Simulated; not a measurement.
The relaxed structure here is a generated cell of Sn: the first start was made by placing the elements on the sites of a structure type, and the end was not matched to a known phase here, so it may be hypothetical. Known forms of Sn include space group No. 141, 227.

The end point of a relaxation of Sn. Space group P6/mmm (No. 191), AFLOW prototype A_hP1_191_a (A_f, as in Sn). Calculation: r2SCAN (plane waves to 500 eV, PAW, scalar-relativistic).

```cif
data_Sn
_chemical_formula_sum 'Sn1'
_space_group_name_H-M_alt 'P6/mmm'
_space_group_IT_number 191
_space_group_name_Hall '-P 6 2'
_cell_length_a 3.23338
_cell_length_b 3.23338
_cell_length_c 3.04969
_cell_angle_alpha 90.000
_cell_angle_beta 90.000
_cell_angle_gamma 120.000
loop_
_atom_site_label
_atom_site_type_symbol
_atom_site_symmetry_multiplicity
_atom_site_Wyckoff_symbol
_atom_site_fract_x
_atom_site_fract_y
_atom_site_fract_z
_atom_site_occupancy
Sn1 Sn 1 a 0.00000 0.00000 0.00000 1
```

```json
{
 "volume_per_atom": "27.61 Å³",
 "band_gap": "zero (metallic)",
 "Density of states at the Fermi level": "about 0.40 states/eV/atom (0.05 eV Fermi–Dirac broadening, 17×17×15 k-mesh)",
 "shortest_distances": "Sn–Sn 3.05 Å",
 "k-mesh": "17×17×15"
}
```

No spin polarisation in the result.

The run could not lose the symmetry of its start: the end is stationary, and may be a saddle point rather than a minimum.

It was reached from a disturbed copy of a Im-3m (No. 229) cell (bcc (W type)), against which it lies -0.11 eV/atom.
